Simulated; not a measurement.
Consider the following.

BaTiNOF:
```cif
data_BaFNOTi
_chemical_formula_sum 'Ba1 Ti1 N1 F1 O1'
_space_group_name_H-M_alt 'Pmmm'
_space_group_IT_number 47
_space_group_name_Hall '-P 2 2'
_cell_length_a 3.97670
_cell_length_b 4.02342
_cell_length_c 4.11244
_cell_angle_alpha 90.000
_cell_angle_beta 90.000
_cell_angle_gamma 90.000
loop_
_atom_site_label
_atom_site_type_symbol
_atom_site_symmetry_multiplicity
_atom_site_Wyckoff_symbol
_atom_site_fract_x
_atom_site_fract_y
_atom_site_fract_z
_atom_site_occupancy
Ba1 Ba 1 h 0.50000 0.50000 0.50000 1
Ti1 Ti 1 a 0.00000 0.00000 0.00000 1
N1 N 1 b 0.50000 0.00000 0.00000 1
F1 F 1 c 0.00000 0.00000 0.50000 1
O1 O 1 e 0.00000 0.50000 0.00000 1
```

This is the PBEsol-relaxed structure.

Problem. All from the unnamed program at the PBEsol level (PAW), unless another level is named. Give the highest zone-centre frequency (without LO–TO term).

Solution. 460 cm^-1.

Problem. Predict the Young's modulus.

Solution. 246 GPa.

The start of the workflow was typed in or built on a structure type; neither database checked (COD, Materials Project) lists it. Its standing as an ambient phase is unchecked. The PBEsol relaxation kept the symmetry of its start. At this level the phase is dynamically unstable (imaginary phonons). The workflow began spin-polarised and lost its moments. Scalar-relativistic: spin–orbit coupling is off unless named, which matters more the heavier the elements.

Potentials: the earlier of the program's two PAW sets. The files were generated under PBE; for other functionals the program regenerates the frozen cores, and for LDA and PBEsol the local potential too.
